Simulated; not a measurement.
Data:

NiTe2:
Space group P-3m1 (No. 164); a = 3.8851 Å, b = 3.8851 Å, c = 5.3554 Å, α = 90.00°, β = 90.00°, γ = 120.00°

| atom | site | symmetry | x | y | z |
|---|---|---|---|---|---|
| Ni | 1a | -3m. | 0.0000 | 0.0000 | 0.0000 |
| Te | 2d | 3m. | 0.3333 | 0.6667 | 0.2448 |

This is the PBE-relaxed structure.

Task: All from PBE in a plane-wave PAW code, unless another level is named. Give the electronic character.

Result: metallic (no gap).

Task: Give the formation energy from the elements (no fitted shifts).

Result: -21 kJ/mol of atoms.

Task: And the density of states at the Fermi level?

Result: 0.54 states/eV per atom (mean over ±0.08 eV).

The first step of the workflow began from a Materials Project structure, measured or hypothetical; the Crystallography Open Database files this formula in space group No. 164, but the cells were not matched. Whether it is the stable phase at ambient conditions was not checked. The PBE relaxation kept the symmetry of its start; its stability against distortions is not shown here. The run is not spin-polarised. A crystal of weakly bound layers computed without a dispersion correction: the cell and the soft elastic constants depend strongly on that. The references are the lowest solids computed at this level, not always the standard phases. Scalar-relativistic: spin–orbit coupling is off unless named, which matters more the heavier the elements.

Potentials: the earlier of the program's two PAW sets.
